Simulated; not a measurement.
Mo:
```
CELL_PARAMETERS angstrom
      4.06703     0.00000     0.00000
     -2.03351     3.52215     0.00000
      0.00000     0.00000    26.00000
ATOMIC_POSITIONS crystal
  Mo 0.33333 0.66667 0.50000
  Mo 0.66667 0.33333 0.50000
```
The run is spin-polarised; directions of the spins, atom by atom: ↑ ↓.
The layer is periodic in x and y and isolated along z.

Relaxed with r²SCAN+D4.

**Question.** Tabulate the total density of states from DFT-r²SCAN+D4 with PAW potentials.

**Answer.** States/eV per cell of 2 atoms, means over 0.25 eV bins, energy of the bin centre from the valence-band maximum.

```csv
E (eV),total
-4.34,0.00
-4.09,0.84
-3.84,1.09
-3.59,1.83
-3.34,1.53
-3.09,1.17
-2.84,1.25
-2.59,1.49
-2.34,4.00
-2.09,4.29
-1.84,4.52
-1.59,8.18
-1.34,6.47
-1.09,4.88
-0.84,2.32
-0.59,1.43
-0.34,1.67
-0.09,1.05
0.16,0.00
0.41,0.40
0.66,2.47
0.91,5.36
1.16,0.84
1.41,2.36
1.66,4.30
1.91,1.63
2.16,3.33
2.41,2.78
2.66,0.52
2.91,2.74
3.16,2.18
3.41,2.04
3.66,3.98
3.91,3.95
4.16,3.08
4.41,1.38
4.66,0.82
```

Space group P6/mmm (flat honeycomb-type). The layer was typed in or built on a layer type; whether it exists free-standing was not checked. It is flat by the symmetry kept. The cell was relaxed with r²SCAN+D4 under the symmetry of its start, as lowered by the spin order; whether a distortion lowers the energy is not shown. The final state is antiferromagnetic. A ferromagnetic start, compared in the same cell before the final relaxation, lost its moments and ended higher in energy; other orders were not tried, so this is not a proven ground state. Other orbital occupations within this spin state were not tried. Spin–orbit coupling is left out wherever it is not named.

Potentials: the later of the program's two PAW sets.
